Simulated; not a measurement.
The relaxed structure here is a generated cell of MoS2: the first start was made by a random draw of sites in a space group, and the end was not matched to a known phase here, so it may be hypothetical. Known forms of MoS2 include space group No. 160, 194.

One stationary structure of MoS2. The numbers are results of PBEsol (plane waves to 420 eV, PAW, scalar-relativistic), not measurements.

```
CELL_PARAMETERS angstrom
      4.66068     0.00000     0.00000
      0.00000     4.66068     0.00000
      0.00000     0.00000     4.56154
ATOMIC_POSITIONS crystal
  Mo 0.00000 0.50000 0.00000
  Mo 0.50000 0.00000 0.50000
  S  0.73388 0.00000 0.00000
  S  0.26612 0.00000 0.00000
  S  0.00000 0.73388 0.50000
  S  0.00000 0.26612 0.50000
```

Task: Determine the symmetry and give the standard cell with its independent sites.

Result: Space group P4₂/mmc (No. 131); a = b = 4.6607 Å, c = 4.5615 Å, α = β = γ = 90.00°

```csv
atom,site,symmetry,x,y,z
Mo,2c,mmm.,0.0000,0.5000,0.0000
S,4j,m2m.,0.2661,0.0000,0.0000
```

Task: Give the shortest distances between elements (the closest pairs, up to four, under 3.6 Å).

Result: S–S 2.18 Å; Mo–S 2.53 Å.

```yaml
volume_per_atom: 16.51 Å³
band_gap: zero (metallic)
Density of states at the Fermi level: about 0.86 states/eV/atom (0.05 eV Fermi–Dirac broadening, 10×10×10 k-mesh)
magnetic_moment: net 0.21 μB/atom, ferromagnetic
```

The relaxed cell holds bonded S–S pairs (2.18 Å). Spin state reached: ferromagnetic (net 0.21 μB/atom); other spin orders were not run from this start.

The run could not lose the symmetry of its start, so the end can be a saddle point.
